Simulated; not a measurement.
Ag:
```
CELL_PARAMETERS angstrom
      2.81443     0.00000     0.00000
     -1.40721     2.43737     0.00000
      0.00000     0.00000     2.73578
ATOMIC_POSITIONS crystal
  Ag 0.00000 0.00000 0.00000
```

Relaxed with r²SCAN. Special points in fractions of this cell's reciprocal vectors: Γ (0.000, 0.000, 0.000); M (0.500, 0.000, 0.000); K (0.333, 0.333, 0.000); A (0.000, 0.000, 0.500); L (0.500, 0.000, 0.500); H (0.333, 0.333, 0.500).

### Question
List the band energies nearest the Fermi level at these points for r²SCAN (plane waves, PAW).

### Answer
In eV from the Fermi level; about four levels below and three above (degenerate sets whole), none deeper than 8.9 eV; … stands for higher levels left out; points with the same levels are listed once.

```
k                          below   above
-  -----------------------------  ------
Γ        -4.90 -4.90 -3.18 -3.18       …
M         -4.29 -3.42 -2.91 0.00       …
K        -4.97 -4.97 -3.95 -3.95       …
A  -4.70 -4.70 -4.08 -4.08 -0.93       …
L        -6.03 -4.49 -2.83 -2.49  4.48 …
H  -5.61 -5.61 -4.48 -4.48 -2.67  7.23 …
```

Space group P6/mmm (simple hexagonal). The start of the workflow was typed in or built on a structure type; neither database checked (COD, Materials Project) lists it. It is not the phase usual at ambient conditions (space group No. 225). Symmetry was held in the r²SCAN relaxation. At this level the phase is mechanically unstable. No spin polarisation was allowed. Scalar-relativistic: spin–orbit coupling is off unless named, which matters more the heavier the elements.

Potentials: the earlier of the program's two PAW sets.
